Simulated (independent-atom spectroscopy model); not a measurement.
## X-ray reflectivity of GaN / MgO

Model calculation of the specular X-ray reflectivity by Parratt recursion with Névot-Croce roughness and Henke factors; no beam divergence or background; θ is the grazing angle of incidence, not 2θ. Photon energy 8047.8 eV; layers from the top.

| layer | density (g/cm³) | thickness (nm) | roughness of its top (nm) |
| --- | --- | --- | --- |
| GaN | 5.53 | 2.47 | 0.24 |
| MgO | 3.58 | substrate | 0.82 |

(θ (°), log₁₀ R): (0.100, -0.01), (0.150, -0.01), (0.200, -0.01), (0.250, -0.03), (0.300, -0.66), (0.350, -1.11), (0.400, -1.40), (0.450, -1.62), (0.500, -1.81), (0.550, -1.97), (0.600, -2.11), (0.650, -2.25), (0.700, -2.38), (0.750, -2.50), (0.800, -2.62), (0.850, -2.73), (0.900, -2.85), (0.950, -2.96), (1.000, -3.06), (1.050, -3.17), (1.100, -3.28), (1.150, -3.38), (1.200, -3.48), (1.250, -3.57), (1.300, -3.67), (1.350, -3.76), (1.400, -3.84), (1.450, -3.93), (1.500, -4.00), (1.550, -4.08), (1.600, -4.15), (1.650, -4.21), (1.700, -4.27), (1.750, -4.33), (1.800, -4.39), (1.850, -4.44), (1.900, -4.49), (1.950, -4.54), (2.000, -4.59), (2.050, -4.64)

The reflectivity stays below one half from 0.3° on. Away from its ends the grid shows no minima deeper than 0.02 in log₁₀ R, and log₁₀ R is -4.6 at 2.05°.
